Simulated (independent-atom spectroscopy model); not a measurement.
## X-ray reflectivity of HfN / GaN / ZnSe / Co / Si

Model calculation of the specular X-ray reflectivity by Parratt recursion with Névot-Croce roughness and Henke factors; no beam divergence or background; θ is the grazing angle of incidence, not 2θ. Photon energy 6930.3 eV; layers from the top.

```
layer  density (g/cm³)  thickness (nm)  roughness of its top (nm)
  HfN            12.01            28.4                       0.17
  GaN             5.48            5.92                       0.55
 ZnSe             4.59            15.3                       0.72
   Co             7.75             3.8                       0.92
   Si             2.33       substrate                       0.13
```

| θ (°) | log₁₀ R |
| --- | --- |
| 0.07 | -0.01 |
| 0.09 | -0.01 |
| 0.11 | -0.02 |
| 0.13 | -0.02 |
| 0.15 | -0.02 |
| 0.17 | -0.03 |
| 0.19 | -0.03 |
| 0.21 | -0.04 |
| 0.23 | -0.04 |
| 0.25 | -0.04 |
| 0.27 | -0.05 |
| 0.29 | -0.05 |
| 0.31 | -0.06 |
| 0.33 | -0.07 |
| 0.35 | -0.07 |
| 0.37 | -0.08 |
| 0.39 | -0.09 |
| 0.41 | -0.10 |
| 0.43 | -0.12 |
| 0.45 | -0.14 |
| 0.47 | -0.17 |
| 0.49 | -0.23 |
| 0.51 | -0.33 |
| 0.53 | -0.55 |
| 0.55 | -0.70 |
| 0.57 | -0.74 |
| 0.59 | -0.95 |
| 0.61 | -1.06 |
| 0.63 | -1.21 |
| 0.65 | -1.48 |
| 0.67 | -1.21 |
| 0.69 | -1.11 |
| 0.71 | -1.36 |
| 0.73 | -1.96 |
| 0.75 | -1.76 |
| 0.77 | -1.56 |
| 0.79 | -1.72 |
| 0.81 | -1.82 |
| 0.83 | -1.63 |
| 0.85 | -1.63 |

The reflectivity stays below one half from 0.51° on. Away from its ends the grid shows 3 minima deeper than 0.02 in log₁₀ R, and log₁₀ R is -1.6 at 0.85°.
